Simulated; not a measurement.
Input file for the program:

Input:
```yaml
crystal:
  lattice:
    - [0.0, 2.2973288325, 2.2973288325]
    - [2.2973288325, 0.0, 2.2973288325]
    - [2.2973288325, 2.2973288325, 0.0]
  atoms:
    - { symbol: Zr, position: [0.5, 0.5, 0.5] }
    - { symbol: N, position: [0.0, 0.0, 0.0] }
kpoints:
  mp_grid: { grid: [15, 15, 15] }
basis: { xc_grid: 2 }
hamiltonian:
  xc: pbe
  pseudopotentials: { paw: { folder: ./paw }, kind: paw }
scf:
  occupations: { method: gaussian, width: 0.05 }
relax:
  f_tol: 0.01
  max_steps: 60
  cell: { stress_tol: 0.015 }
output: { eigenvalues: true }
```

Output (shortened):

```
Pseudopotential: Zr, paw, valence charge 12
Pseudopotential: N, paw, valence charge 5
Functional definition: PBE
Crystal: 2 atoms, lattice volume = 24.249 Å³
Basis set: ecut = 420 eV, 459 PW (Γ), exchange–correlation on 48×48×48 points (8 copies of the dense FFT grid, shifted against one another)
Bands: 13, of which v1, the nominal top of the filled ones, is band 9 counted from 1 (8 counted from 0)
Symmetry: 48 space group operations
Space group: Fm-3m (ITA 225), of the structure as read, at distance tolerance 2.9e-5 Å
k-points: 120 of 3375
SCF iter   1: F=—  HF=-4571.421966 eV  |F-HF|=—  |Δ(HF+E_count)|=         —  Δρ=4.37e-2  dr2=5.82e-1  ethr=3.10e-3  ⟨swp⟩=5.1  Hψ=7806  notcnv=0
preconditioner: auto → none
SCF iter   2: F=—  HF=-4571.383918 eV  |F-HF|=—  |Δ(HF+E_count)|=   3.80e-2  Δρ=3.02e-2  dr2=2.90e-1  ethr=3.10e-3  ⟨swp⟩=1.0  Hψ=2520  notcnv=0
SCF iter   3: F=—  HF=-4571.334033 eV  |F-HF|=—  |Δ(HF+E_count)|=   4.99e-2  Δρ=1.81e-3  dr2=2.55e-4  ethr=1.70e-3  ⟨swp⟩=2.0  Hψ=2419  notcnv=0  defer=1
SCF iter   4: F=—  HF=-4571.334406 eV  |F-HF|=—  |Δ(HF+E_count)|=   3.74e-4  Δρ=4.07e-4  dr2=3.97e-5  ethr=1.50e-6  ⟨swp⟩=2.0  Hψ=2943  notcnv=0  defer=48
SCF iter   5: F=—  HF=-4571.334397 eV  |F-HF|=—  |Δ(HF+E_count)|=   8.89e-6  Δρ=5.54e-5  dr2=1.83e-7  ethr=2.33e-7  ⟨swp⟩=2.1  Hψ=2523  notcnv=0  defer=48
SCF iter   6: F=-4571.334398 eV  HF=-4571.334398 eV  |F-HF|=5.46e-9  |Δ(HF+E_count)|=   2.56e-7  Δρ=8.50e-6  dr2=1.11e-8  ethr=5.88e-10  ⟨swp⟩=6.3  Hψ=7409  notcnv=0
SCF 1 converged in 6 iterations: F = -4571.334398 eV  dr2 = 1.11e-8
relax step   1: F+E_penalty+E_count = -4571.33439769 eV  Δ(F+E_penalty+E_count) = +0.000e0 eV  max|allowed force component| = 0.0 eV/Å  Δτ_max = 0.0000 Å  P = +0.069 GPa  Ω = 24.249 Å³  (6 SCF iters, dr2 threshold 1.00e-7 eV, accepted)
Crystal: 2 atoms, lattice volume = 24.260 Å³
iter 1 solved again at ethr=8.65e-9 eV; its pass at ethr=3.10e-3 eV (dr2=1.47e-6 eV) is discarded
SCF iter   1: F=—  HF=-4571.334387 eV  |F-HF|=—  |Δ(HF+E_count)|=         —  Δρ=7.20e-5  dr2=1.37e-6  ethr=8.65e-9  ⟨swp⟩=1.0  Hψ=8552  notcnv=0
preconditioner: auto → none
SCF iter   2: F=—  HF=-4571.334384 eV  |F-HF|=—  |Δ(HF+E_count)|=   2.42e-6  Δρ=1.90e-5  dr2=1.18e-7  ethr=8.05e-9  ⟨swp⟩=2.1  Hψ=1820  notcnv=0
iter 3 did not close the SCF: its close was put off for the readings that it lacked (scf_convergence_deferred on its scf_iter line)
SCF iter   3: F=-4571.334384 eV  HF=-4571.334384 eV  |F-HF|=9.80e-10  |Δ(HF+E_count)|=   2.42e-8  Δρ=3.23e-6  dr2=2.14e-9  ethr=6.93e-10  ⟨swp⟩=2.1  Hψ=1850  notcnv=0
iter 4 did not close the SCF: its close was put off for the readings that it lacked (scf_convergence_deferred on its scf_iter line)
SCF iter   4: F=-4571.334384 eV  HF=-4571.334384 eV  |F-HF|=1.82e-12  |Δ(HF+E_count)|=  1.15e-10  Δρ=4.91e-7  dr2=3.45e-11  ethr=1.26e-11  ⟨swp⟩=2.2  Hψ=2165  notcnv=0
iter 5 did not close the SCF: its close was put off for the readings that it lacked (scf_convergence_deferred on its scf_iter line)
SCF iter   5: F=-4571.334384 eV  HF=-4571.334384 eV  |F-HF|=0.00e0  |Δ(HF+E_count)|=  8.19e-12  Δρ=4.40e-8  dr2=1.93e-13  ethr=1.00e-12  ⟨swp⟩=1.0  Hψ=1561  notcnv=0
SCF iter   6: F=-4571.334384 eV  HF=-4571.334384 eV  |F-HF|=1.82e-12  |Δ(HF+E_count)|=  9.09e-13  Δρ=9.41e-9  dr2=7.09e-15  ethr=1.00e-12  ⟨swp⟩=1.6  Hψ=3671  notcnv=0
SCF 2 converged in 6 iterations: F = -4571.334384 eV  dr2 = 7.09e-15
relax step   2: F+E_penalty+E_count = -4571.33438437 eV  Δ(F+E_penalty+E_count) = +1.332e-5 eV  max|allowed force component| = 0.0 eV/Å  Δτ_max = 0.0000 Å  P = -0.044 GPa  Ω = 24.260 Å³  energy of the carried Pulay correction = -1.412e-5 eV  (6 SCF iters, dr2 …
Crystal: 2 atoms, lattice volume = 24.256 Å³
iter 1 solved again at ethr=1.15e-9 eV; its pass at ethr=3.10e-3 eV (dr2=1.96e-7 eV) is discarded
SCF iter   1: F=—  HF=-4571.334393 eV  |F-HF|=—  |Δ(HF+E_count)|=         —  Δρ=2.60e-5  dr2=1.82e-7  ethr=1.15e-9  ⟨swp⟩=1.1  Hψ=8633  notcnv=0
preconditioner: auto → none
SCF iter   2: F=—  HF=-4571.334391 eV  |F-HF|=—  |Δ(HF+E_count)|=   2.18e-6  Δρ=6.69e-6  dr2=1.49e-8  ethr=1.07e-9  ⟨swp⟩=2.1  Hψ=1828  notcnv=0
iter 3 did not close the SCF: its close was put off for the readings that it lacked (scf_convergence_deferred on its scf_iter line)
SCF iter   3: F=-4571.334391 eV  HF=-4571.334391 eV  |F-HF|=1.29e-10  |Δ(HF+E_count)|=   2.90e-9  Δρ=1.25e-6  dr2=3.40e-10  ethr=8.79e-11  ⟨swp⟩=2.1  Hψ=1854  notcnv=0
iter 4 did not close the SCF: its close was put off for the readings that it lacked (scf_convergence_deferred on its scf_iter line)
SCF iter   4: F=-4571.334391 eV  HF=-4571.334391 eV  |F-HF|=1.82e-12  |Δ(HF+E_count)|=  3.64e-12  Δρ=1.79e-7  dr2=3.75e-12  ethr=2.00e-12  ⟨swp⟩=2.3  Hψ=2313  notcnv=0
iter 5 did not close the SCF: its close was put off for the readings that it lacked (scf_convergence_deferred on its scf_iter line)
SCF iter   5: F=-4571.334391 eV  HF=-4571.334391 eV  |F-HF|=0.00e0  |Δ(HF+E_count)|=  1.82e-12  Δρ=1.62e-8  dr2=2.43e-14  ethr=1.00e-12  ⟨swp⟩=1.0  Hψ=1560  notcnv=0
iter 6 did not close the SCF: its close was put off for the readings that it lacked (scf_convergence_deferred on its scf_iter line)
SCF iter   6: F=-4571.334391 eV  HF=-4571.334391 eV  |F-HF|=9.09e-13  |Δ(HF+E_count)|=  9.09e-13  Δρ=3.23e-9  dr2=7.08e-16  ethr=1.00e-12  ⟨swp⟩=1.0  Hψ=1560  notcnv=0
SCF iter   7: F=-4571.334391 eV  HF=-4571.334391 eV  |F-HF|=1.82e-12  |Δ(HF+E_count)|=  9.09e-13  Δρ=5.77e-10  dr2=1.92e-17  ethr=1.00e-12  ⟨swp⟩=1.1  Hψ=3614  notcnv=0
SCF 3 converged in 7 iterations: F = -4571.334391 eV  dr2 = 1.92e-17
relax step   3: F+E_penalty+E_count = -4571.33439051 eV  Δ(F+E_penalty+E_count) = -6.134e-6 eV  max|allowed force component| = 0.0 eV/Å  Δτ_max = 0.0000 Å  P =  0.000 GPa  Ω = 24.256 Å³  energy of the carried Pulay correction = -8.582e-6 eV  (7 SCF iters, dr2 …
Crystal: 2 atoms, lattice volume = 24.256 Å³
iter 1 solved again at ethr=2.02e-8 eV; its pass at ethr=3.10e-3 eV (dr2=3.44e-6 eV) is discarded
SCF iter   1: F=—  HF=-4571.334398 eV  |F-HF|=—  |Δ(HF+E_count)|=         —  Δρ=8.05e-7  dr2=3.08e-11  ethr=2.02e-8  ⟨swp⟩=3.0  Hψ=12740  notcnv=0
preconditioner: auto → none
SCF iter   2: F=—  HF=-4571.334396 eV  |F-HF|=—  |Δ(HF+E_count)|=   1.76e-6  Δρ=4.77e-7  dr2=2.29e-11  ethr=1.00e-12  ⟨swp⟩=3.0  Hψ=3303  notcnv=0
SCF iter   3: F=—  HF=-4571.334396 eV  |F-HF|=—  |Δ(HF+E_count)|=    0.00e0  Δρ=2.64e-7  dr2=4.71e-12  ethr=1.00e-12  ⟨swp⟩=1.0  Hψ=1560  notcnv=0
iter 4 did not close the SCF: its close was put off for the readings that it lacked (scf_convergence_deferred on its scf_iter line)
SCF iter   4: F=-4571.334396 eV  HF=-4571.334396 eV  |F-HF|=1.82e-12  |Δ(HF+E_count)|=  4.55e-12  Δρ=2.69e-8  dr2=7.65e-14  ethr=1.00e-12  ⟨swp⟩=1.0  Hψ=1560  notcnv=0
iter 5 did not close the SCF: its close was put off for the readings that it lacked (scf_convergence_deferred on its scf_iter line)
SCF iter   5: F=-4571.334396 eV  HF=-4571.334396 eV  |F-HF|=9.09e-13  |Δ(HF+E_count)|=  1.82e-12  Δρ=9.78e-9  dr2=1.02e-14  ethr=1.00e-12  ⟨swp⟩=1.0  Hψ=1560  notcnv=0
iter 6 did not close the SCF: its close was put off for the readings that it lacked (scf_convergence_deferred on its scf_iter line)
SCF iter   6: F=-4571.334396 eV  HF=-4571.334396 eV  |F-HF|=9.09e-13  |Δ(HF+E_count)|=    0.00e0  Δρ=6.31e-9  dr2=4.89e-15  ethr=1.00e-12  ⟨swp⟩=1.0  Hψ=1560  notcnv=0
iter 7 did not close the SCF: its close was put off for the readings that it lacked (scf_convergence_deferred on its scf_iter line)
SCF iter   7: F=-4571.334396 eV  HF=-4571.334396 eV  |F-HF|=9.09e-13  |Δ(HF+E_count)|=  9.09e-13  Δρ=1.79e-9  dr2=3.23e-16  ethr=1.00e-12  ⟨swp⟩=1.0  Hψ=1560  notcnv=0
SCF iter   8: F=-4571.334396 eV  HF=-4571.334396 eV  |F-HF|=9.09e-13  |Δ(HF+E_count)|=  9.09e-13  Δρ=6.34e-10  dr2=5.27e-17  ethr=1.00e-12  ⟨swp⟩=1.9  Hψ=3806  notcnv=0
SCF 4 converged in 8 iterations: F = -4571.334396 eV  dr2 = 5.27e-17
relax step   4: F+E_penalty+E_count = -4571.33439628 eV  Δ(F+E_penalty+E_count) = -5.776e-6 eV  max|allowed force component| = 0.0 eV/Å  Δτ_max = 0.0000 Å  P = +0.000 GPa  Ω = 24.256 Å³  stress off target by 3.57e-4 GPa  SCF on the basis re-selected at this …
basis re-selected at this cell: Δ(F+E_penalty+E_count) = -5.776e-6 eV, ΔP = +0.001 GPa vs the last step
the relaxation is at rest under the 48 symmetry operations that the run kept from its start: a minimum is not shown …
SCF converged after 8 iterations
Stability not checked: this state was not tested for a lower state beside it, because too few of the mixer's solves of this state at the end of the SCF gave a …
Free energy (F): -4571.334396 eV
Harris-Foulkes:  -4571.334396 eV  (|F-HF|=9.09e-13)
Internal energy: -4571.333547 eV  (E = F + TS)
E sigma→0 (E₀):  -4571.333972 eV
Entropy (-TS):   -0.000850 eV (-0.425 meV/atom)
Fermi energy:    17.543146 eV
--- Per-component energies (eV) ---
  E_band       = -28.605918
  E_kinetic    = 447.282774
  E_local      = -591.375981  (includes V_loc(G=0)·N_el)
  E_nonlocal   = 108.263475
  E_hartree    = 191.123897
  E_xc         = -216.275281
  E_vxc        = -261.053424  (∫ρ·V_xc dr)
  E_paw        = -3091.392671  (= ΣΔE_a)
  E_vpaw       = -113.971426  (= ΣTr[D̂ρ^β])
  E_aug_tail   = 0.000870  (compensation charges beyond the density's cutoff)
  E_ewald      = -1418.960631
  E_smearing   = -0.000850  (= −TS)
  E_closure    = 0.000000  (closes the sum)
  Σ components = -4571.334396   (vs F -4571.334396, Δ=0.00e0)
  [band-id]    e_kinetic+e_local+e_nonlocal+2·e_hartree+e_vxc+e_vpaw+e_augmentation_tail = -28.605918   (vs E_band -28.605918, Δ=-2.18e-8)
--- Forces (eV/Å), atoms counted from 1 ---
  atom   1  Zr     0.00000000     0.00000000     0.00000000
  atom   2  N      0.00000000     0.00000000     0.00000000
  max |Σ_I F_I| component: 0.0 eV/Å
--- Stress (GPa, compression-positive) ---
        0.000357       0.000000       0.000000
        0.000000       0.000357       0.000000
        0.000000       0.000000       0.000357
  P = ⅓ Tr σ = 0.0004 GPa (0.004 kbar)
--- Band table (eV; the first three rows and the last of 120) ---
  k-point 0: bands = ["-32.0834", "-9.7085", "-9.7085", "-9.7085", "1.2706", "14.8789", "14.8789", "14.8789", "17.1267", "17.1267", "17.1267", "19.0919", "19.0919"]
  k-point 1: bands = ["-32.0776", "-9.7633", "-9.7125", "-9.7125", "1.3602", "14.4893", "14.6152", "14.6152", "17.2631", "17.2631", "17.2635", "19.4224", "19.4224"]
  k-point 2: bands = ["-32.0610", "-9.9147", "-9.7239", "-9.7239", "1.6132", "13.6281", "14.0342", "14.0342", "17.5175", "17.6120", "17.6120", "20.2528", "20.2528"]
  k-point 119: bands = ["-31.9023", "-10.3637", "-10.3337", "-10.0934", "2.4108", "12.0643", "12.7786", "12.7946", "18.2186", "18.8896", "21.9668", "22.1358", "23.4253"]
--- Relaxed structure (3 steps of the walk, 3 accepted, 1 SCFs on fresh bases) ---
  F+E_penalty+E_count = -4571.33439628 eV   max|allowed force component| = 0.0 eV/Å   (the final SCF, on the basis selected at the relaxed cell)
  cell:  # Å, volume = 24.2559 Å³
    - [0.0, 2.2975369130175873, 2.2975369130175873]
    - [2.2975369130175873, 0.0, 2.2975369130175873]
    - [2.2975369130175873, 2.2975369130175873, 0.0]
  atoms:
    - { symbol: Zr, position: [0.5, 0.5, 0.5] }
    - { symbol: N, position: [0.0, 0.0, 0.0] }
```

Cost: about 10 core-seconds (a rough figure) on shared cores.

Symmetry was held in the PBE relaxation. The run is not spin-polarised. Spin–orbit coupling is left out wherever it is not named.

Potentials: the earlier of the program's two PAW sets.

The program is a plane-wave DFT code.
